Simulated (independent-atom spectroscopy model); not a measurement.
PrNi₂B₂C: neutron scattering length density

Material: PrNi₂B₂C, density 7.088 g/cm³ (from a DFT-relaxed cell). Computed from tabulated neutron scattering lengths and cross sections; absorption goes as the wavelength, and magnetic scattering is left out.

Input settings:

```yaml
task: "neutron"
elements: ["Pr", "Ni", "B", "C"]
counts: [1, 2, 2, 1]
density: 7.088   # g/cm^3
wavelength: 1.54   # A
hydrogen: "none present"
```

Wavelength 1.54 Å.

| Item | Value |
| --- | --- |
| Scattering length density | 6.20 × 10⁻⁶ Å⁻² |
| Absorption coefficient | 19.5 cm⁻¹ |
| Incoherent coefficient | 0.202 cm⁻¹ |
| N × coherent cross section (no crystal structure) | 0.612 cm⁻¹ |
| 1/e length, absorption and incoherent | 0.508 mm |
| X-ray scattering length density at Cu Kα (rₑNΣf₁, Henke) | 50.5 × 10⁻⁶ Å⁻² |
